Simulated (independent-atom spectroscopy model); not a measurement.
X-ray reflectivity of In₂O₃ / SrTiO₃ / BaTiO₃ / Sc / InP

Calculated: specular X-ray reflectivity by Parratt recursion with Névot-Croce roughness and Henke factors; no beam divergence or background; θ is the grazing angle of incidence, not 2θ. Photon energy 8047.8 eV; layers from the top.

```
 layer  density (g/cm³)  thickness (nm)  roughness of its top (nm)
 In₂O₃             6.26            6.54                        0.5
SrTiO₃             4.36            7.23                       0.77
BaTiO₃             5.23            18.2                       0.29
    Sc             2.97            5.36                       0.41
   InP             4.81       substrate                       0.44
```

(θ (°), log₁₀ R): (0.080, -0.02), (0.110, -0.02), (0.140, -0.03), (0.170, -0.04), (0.200, -0.05), (0.230, -0.07), (0.260, -0.10), (0.290, -0.16), (0.320, -0.42), (0.350, -0.81), (0.380, -0.72), (0.410, -1.13), (0.440, -1.03), (0.470, -1.03), (0.500, -1.46), (0.530, -1.82), (0.560, -1.64), (0.590, -1.85), (0.620, -2.54), (0.650, -2.42), (0.680, -2.23), (0.710, -2.49), (0.740, -2.88), (0.770, -2.80), (0.800, -2.82), (0.830, -3.00), (0.860, -3.12), (0.890, -3.21), (0.920, -3.13), (0.950, -2.91), (0.980, -2.88), (1.010, -3.13), (1.040, -3.31), (1.070, -3.06), (1.100, -3.01), (1.130, -3.35), (1.160, -4.13), (1.190, -3.57), (1.220, -3.36), (1.250, -3.68), (1.280, -4.54), (1.310, -3.80), (1.340, -3.55), (1.370, -3.78), (1.400, -4.58), (1.430, -4.38), (1.460, -4.05), (1.490, -4.24), (1.520, -4.78), (1.550, -4.48)

The reflectivity stays below one half from 0.32° on. Away from its ends the grid shows 11 minima deeper than 0.02 in log₁₀ R, and log₁₀ R is -4.5 at 1.55°. Above the critical angle this step would barely resolve the fastest fringes.
